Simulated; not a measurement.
In PBE in a plane-wave PAW code, MgSe in the wurtzite structure (P6_3mc) relaxes to a = 4.257 Å, c = 6.865 Å. Mg has 4 nearest neighbours from 2.59 Å (tetrahedral); Se has 4 nearest neighbours from 2.59 Å (tetrahedral). Against the elements it lies at -1.26 eV/atom, with no fitted shifts.

It is gapped at this level: 2.56 eV (direct). The valence maximum lies at Γ and the conduction minimum at Γ.

The first step of the workflow began from a Materials Project structure, measured or hypothetical; the Crystallography Open Database copy checked does not list it. COD files the formula under space group No. 225. Its standing as an ambient phase is unchecked. Symmetry was held in the PBE relaxation; whether a distortion lowers the energy is not shown. The references are the lowest solids computed at this level, not always the standard phases. Spin–orbit coupling is left out wherever it is not named.

Potentials: the earlier of the program's two PAW sets.
